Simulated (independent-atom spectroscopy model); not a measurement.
HfSi₂Cu: photoelectron survey

Material: HfSi₂Cu, density 8.242 g/cm³ (from a DFT-relaxed cell). Peak areas are calculated for a homogeneous solid (computed cross sections, dipole angular factors, TPP-2M paths, tabulated binding energies of the elements, no chemical shifts). The TPP-2M gap parameter is set to 0, which shortens the paths if the solid is an insulator. At this photon energy non-dipole terms are ignored and TPP-2M is extrapolated. Listed are full shells bound by more than 14 eV, with kinetic energy above 150 eV and area above 1 % of the strongest (a doublet is listed only if both partners pass the cuts on binding and kinetic energy, and then whole if its stronger partner passes 1 %); Auger lines and the 2s levels of N, O and F are left out, and shallow levels are bands in real solids.

Conditions: photon energy 2984.3 eV, 54.7° between source and analyser.

```tsv
binding energy (eV)	assignment	relative intensity
14.2	Hf 4f7/2	5.6
15.9	Hf 4f5/2	4.5
29.9	Hf 5p3/2	3.2
38.0	Hf 5p1/2	1.7
64.2	Hf 5s	1.7
75.1	Cu 3p3/2	4.0
77.3	Cu 3p1/2	2.1
99.2	Si 2p3/2	1.6
99.8	Si 2p1/2	0.81
122.5	Cu 3s	3.7
149.7	Si 2s	5.4
211.5	Hf 4d5/2	27.0
220.0	Hf 4d3/2	19.4
380.7	Hf 4p3/2	21.0
438.2	Hf 4p1/2	10.2
538.0	Hf 4s	8.1
932.7	Cu 2p3/2	27.2
952.3	Cu 2p1/2	14.2
1096.7	Cu 2s	17.4
1662.0	Hf 3d5/2	100.0
1716.0	Hf 3d3/2	69.0
1839.0	Si 1s	46.8
2107.0	Hf 3p3/2	38.1
2365.0	Hf 3p1/2	13.2
2601.0	Hf 3s	6.6
```
